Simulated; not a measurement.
A run. Input:

Input:
```yaml
crystal:
  lattice:
    - [0.0, 2.1784534577, 2.1784534577]
    - [2.1784534577, 0.0, 2.1784534577]
    - [2.1784534577, 2.1784534577, 0.0]
  atoms:
    - { symbol: Si, position: [0.75, 0.75, 0.75] }
    - { symbol: C, position: [0.0, 0.0, 0.0] }
kpoints:
  mp_grid: { grid: [11, 11, 11] }
  band_path:
    path:
      - [[0.0, 0.0, 0.0], [0.5, 0.0, 0.5], [0.625, 0.25, 0.625]]  # Γ-X-U
      - [[0.375, 0.375, 0.75], [0.0, 0.0, 0.0], [0.5, 0.5, 0.5], [0.5, 0.25, 0.75], [0.5, 0.0, 0.5]]  # K-Γ-L-W-X
      - [VBM, CBM]
    npoints: 18
basis: { xc_grid: 2 }
hamiltonian:
  xc: pbesol
  pseudopotentials: { paw: { folder: ./paw }, kind: paw }
scf:
  n_extra_bands: 8
  convergence: { dr2_threshold: 0.0000000001 }
  occupations: { method: fixed }
checkpoint: { write: static.run }
output:
  forces: true
  stress: true
  eigenvalues: true
  cutoff_correction: 700 eV
  dos:
    e_range: [-15.0, 12.0]
    de: 0.05
    nscf_kmesh: { grid: [17, 17, 17] }
    projected: { site_lists: { cell: [C, Si] } }
```

Output (shortened):

```
Pseudopotential: Si, paw, valence charge 4
Pseudopotential: C, paw, valence charge 4
Functional definition: PBEsol
Crystal: 2 atoms, lattice volume = 20.676 Å³
Basis set: ecut = 420 eV, 411 PW (Γ), exchange–correlation on 48×48×48 points (8 copies of the dense FFT grid, shifted against one another)
Bands: 12, of which v1, the nominal top of the filled ones, is band 4 counted from 1 (3 counted from 0)
Symmetry: 24 space group operations
Space group: F-43m (ITA 216), of the structure as read, at distance tolerance 2.7e-5 Å
k-points: 56 of 1331 (time reversal used)
SCF iter   1: F=—  HF=-870.140147 eV  |F-HF|=—  |Δ(HF+E_count)|=         —  Δρ=1.33e-1  dr2=4.49e0  ethr=3.10e-3  ⟨swp⟩=4.3  Hψ=3751  notcnv=0  defer=243
preconditioner: auto → none
SCF iter   2: F=—  HF=-868.793000 eV  |F-HF|=—  |Δ(HF+E_count)|=    1.35e0  Δρ=4.80e-2  dr2=2.94e-1  ethr=3.10e-3  ⟨swp⟩=3.0  Hψ=1651  notcnv=0  defer=305
SCF iter   3: F=—  HF=-868.715112 eV  |F-HF|=—  |Δ(HF+E_count)|=   7.79e-2  Δρ=1.88e-2  dr2=3.71e-2  ethr=3.10e-3  ⟨swp⟩=2.7  Hψ=932  notcnv=0  defer=324
SCF iter   4: F=—  HF=-868.709226 eV  |F-HF|=—  |Δ(HF+E_count)|=   5.89e-3  Δρ=1.47e-3  dr2=2.53e-4  ethr=4.64e-4  ⟨swp⟩=2.0  Hψ=643  notcnv=0  defer=327
SCF iter   5: F=—  HF=-868.709294 eV  |F-HF|=—  |Δ(HF+E_count)|=   6.79e-5  Δρ=1.63e-4  dr2=1.76e-6  ethr=3.16e-6  ⟨swp⟩=2.9  Hψ=821  notcnv=0  defer=324
SCF iter   6: F=—  HF=-868.709298 eV  |F-HF|=—  |Δ(HF+E_count)|=   3.58e-6  Δρ=3.25e-5  dr2=9.55e-8  ethr=2.21e-8  ⟨swp⟩=2.9  Hψ=774  notcnv=0  defer=180
SCF iter   7: F=—  HF=-868.709298 eV  |F-HF|=—  |Δ(HF+E_count)|=   1.99e-7  Δρ=4.31e-6  dr2=1.45e-9  ethr=1.19e-9  ⟨swp⟩=1.1  Hψ=655  notcnv=0  defer=152
SCF iter   8: F=-868.709298 eV  HF=-868.709298 eV  |F-HF|=0.00e0  |Δ(HF+E_count)|=  8.50e-11  Δρ=9.81e-8  dr2=9.70e-13  ethr=1.25e-12  ⟨swp⟩=10.9  Hψ=4090  notcnv=0
SCF 1 converged in 8 iterations: F = -868.709298 eV  dr2 = 9.70e-13
NSCF: frozen V_eff on 16 k-points
NSCF: frozen V_eff on 16 k-points
NSCF: frozen V_eff on 16 k-points
NSCF: frozen V_eff on 12 k-points
NSCF: frozen V_eff on 5 k-points
NSCF: frozen V_eff on 11 k-points
NSCF: frozen V_eff on 9 k-points
NSCF: frozen V_eff on 5 k-points
NSCF: frozen V_eff on 11 k-points
NSCF: frozen V_eff on 6 k-points
NSCF: frozen V_eff on 4 k-points
NSCF: frozen V_eff on 2 k-points
NSCF: frozen V_eff on 6 k-points
NSCF: frozen V_eff on 4 k-points
NSCF: frozen V_eff on 2 k-points
NSCF: frozen V_eff on 5 k-points
NSCF: frozen V_eff on 2 k-points
NSCF: frozen V_eff on 5 k-points
NSCF: frozen V_eff on 2 k-points
NSCF: frozen V_eff on 6 k-points
NSCF: frozen V_eff on 4 k-points
NSCF: frozen V_eff on 2 k-points
NSCF: frozen V_eff on 5 k-points
NSCF: frozen V_eff on 2 k-points
NSCF: frozen V_eff on 5 k-points
NSCF: frozen V_eff on 2 k-points
NSCF: frozen V_eff on 4 k-points
NSCF: frozen V_eff on 4 k-points
NSCF: frozen V_eff on 6 k-points
NSCF: frozen V_eff on 2 k-points
NSCF: frozen V_eff on 3 k-points
NSCF: frozen V_eff on 129 k-points
NSCF: frozen V_eff on 165 k-points
SCF converged after 8 iterations
Free energy (F): -868.709298 eV
Harris-Foulkes:  -868.709298 eV  (|F-HF|=0.00e0)
Internal energy: -868.709298 eV  (E = F + TS)
E sigma→0 (E₀):  -868.709298 eV
Estimated correction to a cutoff of 700 eV: -0.002657 eV
Fermi energy:    9.429799 eV
--- Per-component energies (eV) ---
  E_band       = 28.118750
  E_kinetic    = 132.921593
  E_local      = -94.815259  (includes V_loc(G=0)·N_el)
  E_nonlocal   = 45.379184
  E_hartree    = 31.298362
  E_xc         = -104.791819
  E_vxc        = -108.491137  (∫ρ·V_xc dr)
  E_paw        = -593.898841  (= ΣΔE_a)
  E_vpaw       = -9.472402  (= ΣTr[D̂ρ^β])
  E_aug_tail   = 0.000049  (compensation charges beyond the density's cutoff)
  E_ewald      = -284.855228
  E_core_change = 0.052661  (= ΣΔE_core)
  E_smearing   =  0.000000  (= −TS)
  E_closure    = 0.000000  (closes the sum)
  Σ components = -868.709298   (vs F -868.709298, Δ=0.00e0)
  [band-id]    e_kinetic+e_local+e_nonlocal+2·e_hartree+e_vxc+e_vpaw+e_augmentation_tail = 28.118753   (vs E_band 28.118750, Δ=3.07e-6)
--- Forces (eV/Å), atoms counted from 1 ---
  atom   1  Si     0.00000000     0.00000000     0.00000000
  atom   2  C      0.00000000     0.00000000     0.00000000
  max |Σ_I F_I| component: 1.16e-17 eV/Å
--- Stress (GPa, compression-positive) ---
       -0.000045       0.000000       0.000000
        0.000000      -0.000045       0.000000
        0.000000       0.000000      -0.000045
  P = ⅓ Tr σ =  0.0000 GPa ( 0.000 kbar)
--- Band table (eV; the first three rows and the last of 56) ---
  k-point 0: bands = ["-6.0022", "9.4298", "9.4298", "9.4298", "15.5978", "16.6750", "16.6750", "16.6750", "23.8813", "23.8813", "25.6840", "26.5300"]
  k-point 1: bands = ["-5.8400", "8.5729", "9.3168", "9.3168", "15.8479", "16.8786", "16.8813", "16.8813", "23.0193", "23.0193", "25.5559", "26.8465"]
  k-point 2: bands = ["-5.3589", "6.7016", "9.0465", "9.0465", "15.6415", "17.2384", "17.2384", "17.9090", "22.2569", "22.2569", "24.7452", "28.6112"]
  k-point 55: bands = ["-0.7918", "2.3614", "4.0781", "5.2652", "14.3451", "18.0669", "19.2651", "19.7713", "23.3207", "26.4137", "30.6270", "33.2762"]
```

Cost: about 5 core-seconds (a rough figure) on shared cores.

Symmetry was held in the PBEsol relaxation.

Potentials: the earlier of the program's two PAW sets. The files were generated under PBE; for other functionals the program regenerates the frozen cores, and for LDA and PBEsol the local potential too.

The program is a plane-wave DFT code.
